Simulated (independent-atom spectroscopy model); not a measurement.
**Electron backscattering and penetration of K₃ScBr₆**

Material: K₃ScBr₆, density 2.88 g/cm³ (from a DFT-relaxed cell). Monte Carlo simulation with 6000 electron tracks, free-atom Dirac elastic cross sections and the Joy-Luo stopping power; no straggling, secondaries or channelling.

Beam tilt 0° from the normal.

```
beam (keV)  backscatter coefficient  mean exit energy / beam energy  depth holding 99 % of tracks (nm)  median deposition depth (nm)  radius holding 90 % of exits (nm)
         3                     0.30                            0.69                                160                            50                                 79
        10                     0.31                            0.70                               1000                           320                                570
        20                     0.31                            0.70                               3200                          1000                               1800
```

Run: 0.94 s of CPU time on 1 thread of Intel(R) Xeon(R) Processor @ 2.60GHz (shared host), peak memory 0.87 GiB.
